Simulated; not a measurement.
GaP:
```cif
data_GaP
_chemical_formula_sum 'Ga1 P1'
_space_group_name_H-M_alt 'P 1'
_space_group_IT_number 1
_cell_length_a 3.84586
_cell_length_b 3.84586
_cell_length_c 3.84586
_cell_angle_alpha 60.000
_cell_angle_beta 60.000
_cell_angle_gamma 60.000
loop_
_space_group_symop_operation_xyz
  'x, y, z'
loop_
_atom_site_label
_atom_site_type_symbol
_atom_site_fract_x
_atom_site_fract_y
_atom_site_fract_z
_atom_site_occupancy
Ga1 Ga 0.00000 0.00000 0.00000 1
P1 P 0.75000 0.75000 0.75000 1
```

Relaxed with PBEsol.

### Question
Decompose the optical modes at the zone centre into irreducible representations, and say which are infrared and Raman allowed.

### Answer
Point group -43m: Γ_opt = T2. Infrared: T2. Raman: T2.

### Question
Assign frequencies (DFPT, the unnamed program at the PBEsol level (PAW); without the LO–TO term).

### Answer
T2 357 cm⁻¹.

Space group F-43m (zinc blende). Symmetry was held in the PBEsol relaxation. Scalar-relativistic: spin–orbit coupling is off unless named, which matters more the heavier the elements.

Potentials: the earlier of the program's two PAW sets. The files were generated under PBE; for other functionals the program regenerates the frozen cores, and for LDA and PBEsol the local potential too.
